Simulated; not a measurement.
## Structure search for Hg2HBr

Level of theory: DFT PBE, scalar-relativistic, plane waves, PAW. Settings: cutoff 420 eV, Γ-centred meshes spaced at most about 0.3 Å⁻¹, and about 0.25 Å⁻¹ or finer for metals (2π included), Gaussian smearing. No spin polarisation.

Formation energies are uncorrected and refer to the elements' standard structures at the same level (H₂ as a molecule). The references include crystalline Br and crystalline Hg.

Temperature and zero-point effects are left out. Only the structures computed here compete, so a lower one can exist. No dispersion correction is applied, so the spacing and binding between layers, chains or molecules are poorly described (R3m), and this can change margins and order among such cells. These runs have no spin–orbit coupling, which can matter for Hg. The reference form of Br is held partly by dispersion forces, which this level lacks. With hydrogen, zero-point motion can shift formation energies by some tens of meV/atom.

Invented guesses were relaxed alike, and ends that match in structure were merged. ΔE counts from the first row. Coordination counts Br or H atoms around Hg (for each partner element, those within 1.25 times its shortest distance or 1.15 times the sum of covalent radii, where it is the nearest in units of that sum or under 1.3). The ends were matched against large subsets of the Crystallography Open Database and the Materials Project, so a missing match doesn't prove that a structure is unreported.

```json
{"#": "1", "reached from": "close-packed anion layers stacked AB, repeated with a shift to B", "type and space group": "R3m (No. 160)", "atoms": "4", "Å³/atom": "22.8", "coordination": "Hg 3", "ΔE (meV/atom)": "0", "gap on mesh (eV)": "0.00", "in databases": "no match"}
{"#": "2", "reached from": "KAgO2 type (Pmmm)", "type and space group": "Pmmm (No. 47)", "atoms": "4", "Å³/atom": "23.9", "coordination": "Hg 2", "ΔE (meV/atom)": "212", "gap on mesh (eV)": "0.00", "in databases": "no match"}
{"#": "3", "reached from": "TiZnNi2 type (P4/mmm)", "type and space group": "P4/mmm (No. 123)", "atoms": "4", "Å³/atom": "21.6", "coordination": "Hg 4", "ΔE (meV/atom)": "285", "gap on mesh (eV)": "0.00", "in databases": "no match"}
```

The lowest: Space group R3m (No. 160), trigonal, a = 3.711 Å, c = 22.944 Å. Around Hg on its first site lie 3 H at 2.20 Å and 3 Hg at 3.09 Å; around Hg on its second site lie 3 Br at 2.87 Å, 3 Hg at 3.09 Å, 3 H at 3.46 Å and 6 Hg at 3.71 Å; H has 3 Hg at 2.20 Å and 3 Hg at 3.46 Å; around Br lie 3 Hg at 2.87 Å. Its energy over the elements is +0.18 eV/atom. A positive value: parting into the elements would lower its energy. An observed structure of this formula, if there is one, may be missing.

```cif
data_structure
_symmetry_space_group_name_H-M 'P 1'
_symmetry_Int_Tables_number 1
_cell_length_a 7.9425
_cell_length_b 7.9425
_cell_length_c 7.9425
_cell_angle_alpha 27.020
_cell_angle_beta 27.020
_cell_angle_gamma 27.020
_cell_volume 91.22
loop_
_atom_site_label
_atom_site_type_symbol
_atom_site_fract_x
_atom_site_fract_y
_atom_site_fract_z
_atom_site_occupancy
Hg1 Hg 0.35575 0.35575 0.35575 1
Hg2 Hg 0.59206 0.59206 0.59206 1
H1 H 0.04361 0.04361 0.04361 1
Br1 Br 0.84191 0.84191 0.84191 1
```

The second: Space group Pmmm (No. 47), orthorhombic, a = 3.583 Å, b = 3.726 Å, c = 7.162 Å. Hg is surrounded by 1 Hg at 2.70 Å, 2 Br at 2.91 Å and 4 H at 2.92 Å; H has 8 Hg at 2.92 Å (long contacts); Br has 4 Hg at 2.91 Å. The shortest distance is 2.20 Å (Hg–H) in the first and 2.70 Å (Hg–Hg) in the second. Cells relaxed within their symmetry can be saddle points. Some candidate types were left out of the draw beforehand, so a known form may be missing.
